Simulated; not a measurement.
Values for one crystal, relaxed and computed with PBE in a plane-wave PAW code; other levels are named.

```yaml
volume_per_atom: 33.95 Å³
band_gap: 0.34 eV (direct)
Formation energy from the elements (no fitted shifts): -0.17 eV/atom
conduction_band_minimum: at T
valence_band_maximum: at T
```

Question: Which compound is it?
A) SnSb2Te4, R-3m (Sn on 3a, Sb on 6c, Te on 6c, Te on 6c)
B) SnSe, Pnma (Sn on 4c, Se on 4c)
C) Y3Te3N, P2_1/c (Pearson symbol mP28)
D) SnO2, P4_2/nmc (Sn on 2a, O on 4d)

Answer: A, SnSb2Te4, R-3m (Sn on 3a, Sb on 6c, Te on 6c, Te on 6c)

The first step of the workflow began from a Materials Project structure, measured or hypothetical; the Crystallography Open Database files this formula in space group No. 166, but the cells were not matched. Its standing as an ambient phase is unchecked. The cell was relaxed with PBE under the symmetry of its start; whether a distortion lowers the energy is not shown. A crystal of weakly bound layers computed without a dispersion correction: the cell and the soft elastic constants depend strongly on that. The references are the lowest solids computed at this level, not always the standard phases. Spin–orbit coupling is left out wherever it is not named.

Potentials: the later of the program's two PAW sets.
